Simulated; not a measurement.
**Na3Ca3InP4: Quadrupolar parameters**

The cell is a measured structure from the Crystallography Open Database (COD), its atoms then relaxed with PBE in this cell.

```cif
data_Na3Ca3InP4
_symmetry_space_group_name_H-M 'P6_3mc'
_symmetry_Int_Tables_number 186
_cell_length_a 9.3580
_cell_length_b 9.3580
_cell_length_c 7.1477
_cell_angle_alpha 90.000
_cell_angle_beta 90.000
_cell_angle_gamma 120.000
loop_
_atom_site_label
_atom_site_type_symbol
_atom_site_symmetry_multiplicity
_atom_site_Wyckoff_symbol
_atom_site_fract_x
_atom_site_fract_y
_atom_site_fract_z
Na Na 6 c 0.1368 0.8632 0.0746
Ca Ca 6 c 0.5286 0.4714 0.2363
In In 2 b 0.3333 0.6667 0.3558
P15 P 6 c 0.1857 0.8143 0.4759
P21 P 2 b 0.3333 0.6667 0.9926
```

One atom of each set is listed.

Method: Kohn–Sham DFT, PBE, plane waves and PAW, scalar-relativistic, 420 eV cutoff, Γ-centred 4×4×4 k-points, Fermi–Dirac smearing 0.02 eV.

Conventions: |V_zz| ≥ |V_yy| ≥ |V_xx|, η = (V_xx − V_yy)/V_zz, C_Q = eQV_zz/h.

23Na: I = 3/2, Q = 104.0 mb; 43Ca: I = 7/2, Q = -40.80 mb; ¹¹⁵In: I = 9/2, Q = 772.0 mb. Nuclear quadrupole moments: year-2017 set (Pyykkö).

Q: What field gradients does the calculation give at each kind of site?

A: 

```json
{"site": "Na", "atoms": "6", "first shell": "4 P at 2.79–3.24 Å", "V_xx, V_yy, V_zz (10²¹ V/m²)": "-0.020, -1.18, 1.20", "η": "0.97", "C_Q (MHz)": "3.01"}
{"site": "Ca", "atoms": "6", "first shell": "6 P at 2.89–3.61 Å; also 2 In at 3.28–3.52 Å, 4 Na at 3.38–3.72 Å, 4 Ca at 3.69–3.88 Å", "V_xx, V_yy, V_zz (10²¹ V/m²)": "-0.090, -0.66, 0.75", "η": "0.76", "C_Q (MHz)": "-0.737"}
{"site": "In", "atoms": "2", "first shell": "4 P at 2.54–2.60 Å", "V_xx, V_yy, V_zz (10²¹ V/m²)": "-1.95, -1.95, 3.90", "η": "0.00", "C_Q (MHz)": "72.7"}
{"site": "P15", "atoms": "6", "first shell": "1 In at 2.54 Å, 3 Na at 2.79–2.98 Å, 2 Ca at 2.97 Å; also 2 Ca at 3.33 Å", "V_xx, V_yy, V_zz (10²¹ V/m²)": "-1.57, -3.18, 4.75", "η": "0.34", "C_Q (MHz)": "–"}
{"site": "P21", "atoms": "2", "first shell": "1 In at 2.60 Å, 3 Ca at 2.89 Å; also 3 Na at 3.24 Å", "V_xx, V_yy, V_zz (10²¹ V/m²)": "-1.65, -1.65, 3.29", "η": "0.00", "C_Q (MHz)": "–"}
```

An axis of threefold or higher order runs through In and P21, so V_zz lies along it and η is zero. At P15 V_zz points along its shortest bond, to In (within 7°).

P has no stable isotope with a ground-state quadrupole moment in the table, so no C_Q is given.

Without spin–orbit coupling (the program notes it for In) the gradients can shift by some per cent, and by up to a factor of two, as the program warns. Where η is near 1 the sign of V_zz means little.

The relaxation (6 steps) took 2.5 min of wall time (5 min of CPU time) and 1.5 GiB at its peak, on 2 threads of Arm Neoverse V2 (aarch64; 8 cores open to the job, memory cap 5.0 GiB, no GPU), a shared host with a load of 0.5 a core.
